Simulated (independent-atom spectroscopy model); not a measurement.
## X-ray reflectivity of InSb / GaN

Model calculation of the specular X-ray reflectivity by Parratt recursion with Névot-Croce roughness and Henke factors; no beam divergence or background; θ is the grazing angle of incidence, not 2θ. Photon energy 17479.3 eV; layers from the top.

```
layer  density (g/cm³)  thickness (nm)  roughness of its top (nm)
 InSb             5.48              19                       0.46
  GaN             6.15       substrate                       0.78
```

```tsv
θ (°)	log₁₀ R
0.07	-0.01
0.09	-0.02
0.11	-0.03
0.13	-0.05
0.15	-0.26
0.17	-0.82
0.19	-1.21
0.21	-1.91
0.23	-1.96
0.25	-1.89
0.27	-2.08
0.29	-2.48
0.31	-2.72
0.33	-2.62
0.35	-2.62
0.37	-2.82
0.39	-3.13
0.41	-3.27
0.43	-3.18
0.45	-3.19
0.47	-3.34
0.49	-3.60
0.51	-3.73
0.53	-3.67
0.55	-3.66
0.57	-3.79
0.59	-3.99
0.61	-4.13
0.63	-4.11
0.65	-4.10
0.67	-4.18
0.69	-4.35
0.71	-4.49
0.73	-4.51
0.75	-4.50
0.77	-4.57
0.79	-4.70
0.81	-4.83
0.83	-4.88
0.85	-4.89
```

The reflectivity stays below one half from 0.17° on. Away from its ends the grid shows 5 minima deeper than 0.02 in log₁₀ R, and log₁₀ R is -4.9 at 0.85°.
